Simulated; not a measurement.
The relaxed structure here is a generated cell of GePd: the first start was made by a random draw of sites in a space group, and the end was not matched to a known phase here, so it may be hypothetical.

A relaxed structure of GePd. Level of theory: r2SCAN (plane waves to 500 eV, PAW, scalar-relativistic).

```xyz
8
Lattice="4.4521 0.0000 0.0000 -2.2260 3.8556 0.0000 0.0000 0.0000 7.7001" Properties=species:S:1:pos:R:3 pbc="T T T"
Ge     0.0000     0.0000     5.7751
Ge     0.0000     0.0000     1.9250
Ge     0.0000     2.5704     1.9250
Ge     2.2260     1.2852     5.7751
Pd     0.0000     2.5704     7.1361
Pd     2.2260     1.2852     3.2860
Pd     2.2260     1.2852     0.5640
Pd     0.0000     2.5704     4.4141
```

### Question
Determine the symmetry and give the standard cell with its independent sites.

### Answer
Space group P6₃/mmc (No. 194); a = b = 4.452 Å, c = 7.700 Å, α = β = 90.00°, γ = 120.00°

```json
[
 {"atom": "Ge", "site": "2b", "symmetry": "-6m2", "x": "0.0000", "y": "0.0000", "z": "0.2500"},
 {"atom": "Ge", "site": "2c", "symmetry": "-6m2", "x": "0.3333", "y": "0.6667", "z": "0.2500"},
 {"atom": "Pd", "site": "4f", "symmetry": "3m.", "x": "0.6667", "y": "0.3333", "z": "0.0732"}
]
```

### Question
Give the shortest distances between elements (the closest pairs, up to four, under 3.6 Å).

### Answer
Ge–Pd 2.49 Å; Ge–Ge 2.57 Å; Pd–Pd 2.72 Å.

```yaml
volume_per_atom: 16.52 Å³
density: 9.00 g/cm³
band_gap: no gap (metallic)
Density of states at the Fermi level: about 0.39 states/eV/atom (0.05 eV Fermi–Dirac broadening, 12×12×6 k-mesh)
```

The run was made without spin polarisation, so magnetism was not tested.

The run could not lose the symmetry of its start: the end is stationary, and may be a saddle point rather than a minimum.
